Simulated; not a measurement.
Values for one crystal, relaxed and computed with an electronic-structure code at the PBE level (PAW); other levels are named.

```yaml
volume_per_atom: 11.85 Å³
electronic_character: metallic (no gap)
Bulk modulus (Birch–Murnaghan fit): 161 GPa
Pressure derivative B′: 4.8
Density of states at the Fermi level: 0.24 states/eV per atom (mean over ±0.08 eV)
Formation energy from the elements (no fitted shifts): -1.45 eV/atom
```

Q: Pick the material that matches.
(A) BW2, P4/nmm (W on 2a, W on 2c, B on 2c)
(B) TiSiO, P4/nmm (Ti on 2c, Si on 2a, O on 2c)
(C) HfSi, CsCl type
(D) BaTi2Te2O, P4/mmm (Ba on 1a, Ti on 2e, Te on 2h, O on 1b)

A: B, TiSiO, P4/nmm (Ti on 2c, Si on 2a, O on 2c)

The start of the workflow was typed in or built on a structure type; neither database checked (COD, Materials Project) lists it. Whether it is the stable phase at ambient conditions was not checked. The cell was relaxed with PBE under the symmetry of its start; whether a distortion lowers the energy is not shown. The workflow began spin-polarised and lost its moments. The compound may be a true metal, but semilocal functionals without U, or a wrong spin order, can also close a gap. The references are the lowest solids computed at this level, not always the standard phases (solids in place of the gases).

Potentials: the earlier of the program's two PAW sets.
